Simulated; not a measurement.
**Two states of MnS**

```yaml
crystal:
  lattice:
    - [5.36300, 2.68150, 2.68150]
    - [2.68150, 5.36300, 2.68150]
    - [2.68150, 2.68150, 5.36300]
  atoms:
    - { symbol: Mn, position: [0.00000, 0.00000, 0.00000] }
    - { symbol: Mn, position: [0.50000, 0.50000, 0.50000] }
    - { symbol: S, position: [0.25000, 0.25000, 0.25000] }
    - { symbol: S, position: [0.75000, 0.75000, 0.75000] }
```

Method: PBE, with U_eff = 6.45 eV on Mn d (all-electron-ortho-atomic projectors); PAW, plane waves to 420 eV, 6×6×6 Γ-centred mesh, fermi-dirac occupations (width 0.1 eV), atoms fixed.

State A: Mn1 up, Mn2 down (collinear spin). State B: Mn1 up, Mn2 up (collinear spin).

Task: Which state is lower, and how do they differ?

Result: State A is lower by 3.7 meV an atom at zero smearing.

```csv
state,free energy (meV/atom),largest moment in a small sphere (μB),net moment (μB/cell),gap on mesh (eV),pressure (GPa),largest force (eV/Å)
A,0.0,4.58,0.00,2.20,-1.0,0.00
B,3.7,4.62,10.00,1.01,-0.4,0.00
```

Origin: a known structure type with other elements, at an estimated volume, so it need not be a known compound.

Timing: of two timed runs behind this (inputs of 4 atoms), the shorter took 30 s of wall time and the longer 35 s, on one thread (processor not recorded). The program was a development build.
